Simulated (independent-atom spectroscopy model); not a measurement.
Model calculation of the angle-resolved photoelectron peak ratio of a uniform film on a substrate, with effective attenuation lengths from TPP-2M inelastic mean free paths (nominal band gaps) corrected for elastic scattering by the single-scattering albedo, Dirac-Hartree-Slater cross sections, magic-angle geometry in the dipole approximation. Angles are from the surface normal. Film TaN (13.99 g/cm³) on MgO (3.58 g/cm³), photon energy 5414.7 eV, peaks Ta 3d5/2 (film) and Mg 1s (substrate).

Attenuation lengths: 3.45 nm for the film peak in the film, 3.80 nm for the substrate peak in the film and 7.19 nm in the substrate.

Q: The model is R = R∞·[1 − exp(−d/(L_f cos θ))]/exp(−d/(L_s cos θ)), with L_f and L_s the lengths of the film and substrate peaks in the film, and R∞ = 2.393 the ratio of the two bulk signals. How thick is the film?

| emission angle (°) | film/substrate ratio |
| --- | --- |
| 0 | 0.965 |
| 10 | 0.982 |
| 20 | 1.04 |
| 30 | 1.14 |
| 40 | 1.32 |
| 45 | 1.45 |
| 50 | 1.64 |
| 55 | 1.89 |

A: d = 1.2 nm. At normal emission 1 − exp(−d/L_f) = 0.294 and exp(−d/L_s) = 0.729, which gives R ≈ 0.965.
